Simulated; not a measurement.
# Sensitivity of the gradients in Ca2YNbO6 to the input

This input was run with an electronic-structure code:

```yaml
crystal:
  lattice:
    - [5.6549701589, 0.0, 0.0]
    - [0.0, 5.870175, 0.0]
    - [-5.5985576189, 0.0, 8.1573685699]
  atoms:
    - { symbol: Ca, position: [0.265161, 0.945667, 0.750714] }
    - { symbol: Ca, position: [0.734839, 0.054333, 0.249286] }
    - { symbol: Ca, position: [0.734839, 0.445667, 0.749286] }
    - { symbol: Ca, position: [0.265161, 0.554333, 0.250714] }
    - { symbol: "Y", position: [0.0, 0.5, 0.5] }
    - { symbol: "Y", position: [0.0, 0.0, 0.0] }
    - { symbol: Nb, position: [0.5, 0.5, 0.0] }
    - { symbol: Nb, position: [0.5, 0.0, 0.5] }
    - { symbol: O, position: [0.151332, 0.54607, 0.765783] }
    - { symbol: O, position: [0.848668, 0.45393, 0.234217] }
    - { symbol: O, position: [0.848668, 0.04607, 0.734217] }
    - { symbol: O, position: [0.151332, 0.95393, 0.265783] }
    - { symbol: O, position: [0.269524, 0.183849, 0.559346] }
    - { symbol: O, position: [0.730476, 0.816151, 0.440654] }
    - { symbol: O, position: [0.730476, 0.683849, 0.940654] }
    - { symbol: O, position: [0.269524, 0.316151, 0.059346] }
    - { symbol: O, position: [0.385755, 0.710445, 0.562907] }
    - { symbol: O, position: [0.614245, 0.289555, 0.437093] }
    - { symbol: O, position: [0.614245, 0.210445, 0.937093] }
    - { symbol: O, position: [0.385755, 0.789555, 0.062907] }
kpoints:
  mp_grid: { grid: [5, 4, 3] }
scf:
  occupations: { method: fermi_dirac, width: 0.02 }
hamiltonian:
  xc: pbe
  pseudopotentials: { kind: paw }
  dispersion: d3bjatm
  hubbard: { sites: [{ species: Nb, l: d, u_eff: 4.0 }], double_counting: fll }
output:
  forces: true
  stress: true
  populations: true
  efg:
    quadrupole_moments_barn: { Ca: -0.0408, Nb: -0.32, O: -0.02558 }
    contact_densities: true
  write_density: true
  write_potential: true
  elf: true
  volumetric_format: npy
```

It converged. Of its output the block on the nuclei alone is shown, without the SCF iterations, energies, forces and stress (one atom of each set):

```
--- PAW observables at the nuclei: V_zz in 10²¹ V/m², potentials from the cell's mean, atoms counted from 1 ---
  atom   1  Ca V_zz =    -2.591908   η = 0.4861   by run symmetry: allowed   C_q = +2.5570 MHz
            electrostatic potential = -2217.314056 V   contact ρ = 41252.984419 e/Å³
  atom   5  Y  V_zz =    +2.398986   η = 0.1206   by run symmetry: allowed
            electrostatic potential = -5715.894672 V   contact ρ = 443893.257479 e/Å³
  atom   7  Nb V_zz =    +2.903599   η = 0.9307   by run symmetry: allowed   C_q = -22.4668 MHz
            electrostatic potential = -6132.616713 V   contact ρ = 540938.287293 e/Å³
  atom   9  O  V_zz =    +1.218554   η = 0.9664   by run symmetry: allowed   C_q = -0.7537 MHz
            electrostatic potential = -625.267319 V   contact ρ = 2156.919006 e/Å³
  atom  13  O  V_zz =    -1.096678   η = 0.6683   by run symmetry: allowed   C_q = +0.6783 MHz
            electrostatic potential = -625.194744 V   contact ρ = 2157.077183 e/Å³
  atom  17  O  V_zz =    -1.647884   η = 0.0393   by run symmetry: allowed   C_q = +1.0193 MHz
            electrostatic potential = -625.229658 V   contact ρ = 2157.029972 e/Å³
```

Problem. Can these gradients be trusted, and how do they compare with a run on standard settings?

Solution. As results of these settings, within the limits told below. Against the standard input the change is `hamiltonian.dispersion`: not typed → d3bjatm; `hamiltonian.hubbard`: not typed → {sites: [{species: Nb, l: d, u_eff: 4.0}], double_counting: fll}. A site carries the number of its first atom; V_zz in 10²¹ V/m².

| site | atom | V_zz standard | η standard | V_zz here | η here |
| --- | --- | --- | --- | --- | --- |
| Ca | 1 | -2.57 | 0.50 | -2.59 | 0.49 |
| Y | 5 | 2.39 | 0.09 | 2.40 | 0.12 |
| Nb | 7 | 2.72 | 0.95 | 2.90 | 0.93 |
| O9 | 9 | -0.88 | 0.53 | 1.22 | 0.97 |
| O13 | 13 | 1.18 | 0.32 | -1.10 | 0.67 |
| O17 | 17 | -1.33 | 0.61 | -1.65 | 0.04 |

The largest change of V_zz along a kept axis is on O17, from -1.33 to -1.65. The whole tensor moves most on O13, by 0.61 along its most changed direction. In per cent, |V_zz| changes by +1 on Ca, 0 on Y, +7 on Nb, +24 on O (all sites that start above 0.5, bar those whose gradient vanishes or changes sign or whose main axis turns by over 40°). Where |V_zz| stays above 0.1 and the axes keep their order, η moves most on O17, from 0.61 to 0.04. On O13, O9 the largest principal value lies along another axis in the second run, so the two V_zz can't be compared directly. The dispersion term itself leaves the density as it is. SCF iterations: 6 and 11.

On the reference run: The largest force is 0.4 eV/Å, so the atoms aren't at the calculated equilibrium and relaxing them would move these values. Without spin–orbit coupling (the program notes it for Nb and Y) the gradients can shift by some per cent, and by up to a factor of two, as the program warns.

Of two timed runs behind this (inputs of 20 atoms), the shorter took 41 s of wall time and the longer 60 s, on one thread of Intel Xeon Platinum 8488C (Sapphire Rapids). Launch command: `dft run input.yaml --threads 1 --pin off --max-ram 2560MiB --backend cpu --events-out ev --progress --plain --runs-dir out`. The hosts were shared with other jobs. The program was a development build.
